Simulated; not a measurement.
**Stress against strain in Bi**

```yaml
crystal:
  lattice:
    - [2.27300, 1.31232, 3.95400]
    - [-2.27300, 1.31232, 3.95400]
    - [0.00000, -2.62463, 3.95400]
  atoms:
    - { symbol: Bi, position: [0.23389, 0.23389, 0.23389] }
    - { symbol: Bi, position: [0.76611, 0.76611, 0.76611] }
```

Atom numbers follow the list: Bi1, Bi2.

The structure is an experimental refinement, used without relaxation.

Spin–orbit coupling is left out, though it moves levels of the heavy atoms by tenths of an eV or more.

Method: DFT, LDA, all-electron LAPW, scalar-relativistic.

The runs use a Γ-centred 11×11×11 k mesh, Fermi–Dirac smearing of 0.03 eV, basis error target 0.25 meV/atom, no spin polarisation.

The strain is applied along the Cartesian axes of the cell as listed (the other components stay zero). Fractional coordinates are held (clamped ions).

σ is the change of stress from the unstrained cell, whose pressure is -1.83 GPa (positive in compression); in σ tension is positive, so slopes are stress–strain coefficients at that pressure. In a metal the k mesh adds noise.

Only quantities that a quadratic follows smoothly over the whole series are listed; rougher ones are left out.

```
εxx = εyy  σzz (GPa)  σxx (GPa)
  -0.0300      -2.30      -3.80
  -0.0200      -1.44      -2.40
  -0.0100      -0.67      -1.14
   0.0000       0.00       0.00
   0.0200       1.10       1.96
   0.0300       1.55       2.80
```

Problem. Fit the series and read off the stiffness at zero strain.

Solution. Least-squares fits y = p0 + p1 x + p2 x² to the rows give σzz (GPa): p1 = 63.9, p2 = -420; σxx (GPa): p1 = 110, p2 = -560. So C13 + C23 = 64 GPa and C11 + C12 = 110 GPa, for these axes.

Problem. One run, at εxx = εyy = 0.0100, is withheld. Predict its row.

Solution. The fits give 0.60, 1.05; the run gave 0.59, 1.03.

Time and hardware: 7 timed runs behind this (inputs of 2 atoms) took 83 s to 2.3 min of wall time each (median 86 s), on one thread of Arm Neoverse V1 or Arm Neoverse V2. Launch command: `dft run input.yaml --threads 1 --pin off --max-ram 3072MiB --backend cpu --events-out ev --progress --plain --runs-dir out`. The hosts were shared with other jobs. The program was a development build.
